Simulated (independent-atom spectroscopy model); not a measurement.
**Microprobe k-ratios of ErTlSe₂**

Material: ErTlSe₂, density 7.699 g/cm³ (from a DFT-relaxed cell). k-ratios are calculated against notional pure-element standards by Monte Carlo with 8000 tracks; absorption is included, secondary fluorescence is not, and H to Be give no line.

Beam 20 keV at normal incidence, take-off angle 40°.

```
 line  mass share (%)  k-ratio  k / mass fraction  escaping fraction  mean depth (nm)
Er Lα            31.6    0.304               0.96               0.93              300
Tl Mα            38.6    0.259               0.67               0.48              380
Se Lα            29.8    0.247               0.83               0.49              400
```

Run: 0.79 s of CPU time on 1 thread of Intel(R) Xeon(R) Processor @ 2.60GHz (shared host), peak memory 0.87 GiB. The time includes the standards where they had not yet been cached.
